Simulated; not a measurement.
The relaxed structure here is a generated cell of Ru: the first start was made by placing the elements on the sites of a structure type, and the end was not matched to a known phase here, so it may be hypothetical. Known forms of Ru include space group No. 194.

The end point of a relaxation of Ru. Level of theory: r2SCAN (plane waves to 500 eV, PAW, scalar-relativistic).

```xyz
4
Lattice="1.3654 -4.5856 0.0000 1.3654 4.5856 0.0000 0.0000 0.0000 4.6404" Properties=species:S:1:pos:R:3 pbc="T T T"
Ru     1.3654    -3.4252     0.0969
Ru     1.3654     3.4252     4.5435
Ru     1.3654     1.1604     2.2233
Ru     1.3654    -1.1604     2.4171
```

Q: Find the space group and the Wyckoff positions (tolerance 0.01 Å).

A: Space group Cmce (No. 64); a = 2.7308 Å, b = 9.1712 Å, c = 4.6404 Å, α = 90.00°, β = 90.00°, γ = 90.00°

```csv
atom,site,symmetry,x,y,z
Ru,8f,m..,0.0000,0.1265,0.0209
```

Q: Give the shortest distances between elements (the closest pairs, up to four, under 3.6 Å).

A: Ru–Ru 2.33 Å.

```json
{
 "volume_per_atom": "14.53 Å³",
 "density": "11.55 g/cm³",
 "band_gap": "zero (metallic)",
 "Density of states at the Fermi level": "about 1.0 states/eV/atom (0.05 eV Fermi–Dirac broadening, 18×18×10 k-mesh)"
}
```

The final calculation was run without spin polarisation, so it does not test for magnetism.

The run could not lose the symmetry of its start, so the end can be a saddle point.
